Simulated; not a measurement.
In the unnamed program at the r²SCAN level (PAW), SiC in the rock salt structure (Fm-3m) relaxes to a = 4.028 Å. C has 6 nearest neighbours from 2.01 Å (octahedral). Against the elements it lies at 0.53 eV/atom, with no fitted shifts.

Electronic character: metallic (no gap).

The bulk modulus is 266 GPa. The relaxed-ion elastic constants in GPa are C11 = 439, C12 = 177, C44 = 386. The elastic constants imply a Debye temperature near 1270 K. Bader charges are Si +2.90, C -2.90 e.

This is a known high-pressure phase of the composition, computed here at zero pressure and temperature. The r²SCAN relaxation kept the symmetry of its start; whether a distortion lowers the energy is not shown. Its formation energy is positive at this level, so at zero pressure it is unstable against separation into the elements. As this level gives no gap, shear constants depend on the k-mesh and smearing (Fermi–Dirac, 0.1 eV here). The references are silicon in the diamond structure and graphite, computed at this level.

Potentials: the earlier of the program's two PAW sets. The files were generated under PBE; for other functionals the program regenerates the frozen cores, and for LDA and PBEsol the local potential too.
